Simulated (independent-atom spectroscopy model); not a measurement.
## X-ray reflectivity of SiC / MoS₂ / SiO₂

Model calculation of the specular X-ray reflectivity by Parratt recursion with Névot-Croce roughness and Henke factors; no beam divergence or background; θ is the grazing angle of incidence, not 2θ. Photon energy 6930.3 eV; layers from the top.

```
layer  density (g/cm³)  thickness (nm)  roughness of its top (nm)
  SiC             2.92            8.76                        0.9
 MoS₂             4.31            1.84                       0.54
 SiO₂              2.2       substrate                       0.41
```

```
θ (°)  log₁₀ R
  0.1    -0.01
 0.15    -0.01
  0.2    -0.02
 0.25    -0.07
  0.3    -0.45
 0.35    -0.80
  0.4    -1.24
 0.45    -1.80
  0.5    -2.64
 0.55    -3.19
  0.6    -2.64
 0.65    -2.42
  0.7    -2.39
 0.75    -2.47
  0.8    -2.63
 0.85    -2.90
  0.9    -3.30
 0.95    -3.95
    1    -4.57
 1.05    -3.98
  1.1    -3.65
 1.15    -3.52
  1.2    -3.51
 1.25    -3.58
  1.3    -3.73
 1.35    -3.95
  1.4    -4.25
 1.45    -4.58
  1.5    -4.75
 1.55    -4.67
  1.6    -4.55
 1.65    -4.49
  1.7    -4.50
 1.75    -4.58
  1.8    -4.72
 1.85    -4.91
  1.9    -5.13
 1.95    -5.34
    2    -5.47
 2.05    -5.50
  2.1    -5.49
 2.15    -5.50
  2.2    -5.56
 2.25    -5.66
  2.3    -5.81
 2.35    -5.98
  2.4    -6.16
 2.45    -6.30
  2.5    -6.37
 2.55    -6.41
  2.6    -6.43
 2.65    -6.48
  2.7    -6.54
 2.75    -6.63
  2.8    -6.71
 2.85    -6.79
  2.9    -6.84
 2.95    -6.87
    3    -6.89
 3.05    -6.91
```

The reflectivity stays below one half from 0.3° on. Away from its ends the grid shows 3 minima deeper than 0.02 in log₁₀ R, and log₁₀ R is -6.9 at 3.05°.
